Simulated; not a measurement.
## InGa3P2 and its competing phases

Method: DFT PBE, scalar-relativistic, plane waves, PAW. All cells share a 420 eV cutoff and Γ-centred k meshes spaced at most about 0.3 Å⁻¹ (about 0.25 or finer for metals, 2π included). No spin polarisation.

The zero of energy is the elements' standard structures at the same level; no fitted shifts are applied. The references include black phosphorus.

These are static total energies at zero pressure. The reference form of P is held partly by dispersion forces, which this level lacks.

The competitors are the elements and 7 reference phases of this chemical system (from databases or known types: GaP, In3Ga, InGa, InGa3, InGaP2, InP, InP3), relaxed at the same level; other known phases may be missing.

The candidate was reached from: random cell.

```
CELL_PARAMETERS angstrom
0.00000 3.65679 4.76691
3.60449 0.00000 4.76691
3.60449 3.65679 0.00000
ATOMIC_POSITIONS crystal
In 0.50000 0.50000 0.50000
Ga 0.00000 0.50000 0.50000
Ga 0.50000 0.00000 0.00000
Ga 0.00000 0.00000 0.00000
P 0.00000 0.50000 0.00000
P 0.50000 0.00000 0.50000
```

The lowest competing mixture at this composition:

```
phase      space group             source  share of atoms  ΔE_f (eV/atom)
   In                -            element          0.1667         -0.0017
   Ga                -            element          0.1667         -0.0013
  GaP  F-43m (No. 216)  Materials Project          0.6667          -0.432
```

The lowest database cells of In (-0.0017) and Ga (-0.0013) lie slightly below the reference, hence the non-zero entries.

Q: What are the hull's energy here, the candidate's formation energy and its margin?

A: The hull lies at -0.289 eV/atom, the weighted sum of the last column. The candidate has 0.107 eV/atom, which is 0.40 eV/atom above it. The candidate matches no cell in the subsets of the Crystallography Open Database and the Materials Project at hand. The margin is far too high for a likely synthesis.
